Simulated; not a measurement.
# Data sheet: HfTe (DFT)

HfTe:
```yaml
crystal:
  lattice:
    - [3.49385, 0.00000, 0.00000]
    - [0.00000, 3.49385, 0.00000]
    - [0.00000, 0.00000, 3.49385]
  atoms:
    - { symbol: Hf, position: [0.00000, 0.00000, 0.00000] }
    - { symbol: Te, position: [0.50000, 0.50000, 0.50000] }
```

Space group Pm-3m (No. 221), CsCl type; conventional cell a = b = c = 3.494 Å, α = β = γ = 90.00°.

Method: plane-wave PAW PBEsol. Structure relaxed to zero pressure with the same functional. Other levels are named where they apply.

Cell and energy:

```
Property                                                       Value
-----------------------------------------------------  -------------
Volume per atom                                             21.32 Å³
Density                                                  11.92 g/cm³
Formation energy from the elements (no fitted shifts)  -0.63 eV/atom
```

Electronic structure:

```
Property                                                                     Value
------------------------------------  --------------------------------------------
Electronic character                                             metallic (no gap)
Density of states at the Fermi level  0.20 states/eV per atom (mean over ±0.08 eV)
Gap with spin–orbit coupling                                       none (metallic)
```

Mechanics:

```
Item                                                                          Result
--------------------------------------------  --------------------------------------
Bulk modulus (Birch–Murnaghan fit)                                           119 GPa
Pressure derivative B′                                                           4.4
Elastic constants (relaxed ions, GPa)              C11 = 254, C12 = 50.9, C44 = 91.8
Mechanical stability                          stable (all eigenvalues of C positive)
Hill bulk and shear moduli                                          119 and 95.6 GPa
Young's modulus                                                              226 GPa
Poisson's ratio                                                                 0.18
Debye temperature from the elastic constants                                   335 K
```

Phonons:

```
Quantity                                       Result
-----------------------------  ----------------------
Highest zone-centre frequency                123 cm⁻¹
Zone-centre stability          no imaginary mode at Γ
```

A made-up cell: these elements were put on the sites of a structure type; neither database checked (COD, Materials Project) lists it. Whether it is the stable phase at ambient conditions was not checked. The PBEsol relaxation kept the symmetry of its start. The run is not spin-polarised. As this level gives no gap, shear constants depend on the k-mesh and smearing (Fermi–Dirac, 0.1 eV here). As this level gives no gap, phonon frequencies hold no LO–TO term and depend on the k-mesh and smearing (Fermi–Dirac, 0.1 eV here). The references are the lowest solids computed at this level, not always the standard phases. Spin–orbit coupling is left out wherever it is not named.

Potentials: the earlier of the program's two PAW sets. The files were generated under PBE; for other functionals the program regenerates the frozen cores, and for LDA and PBEsol the local potential too.
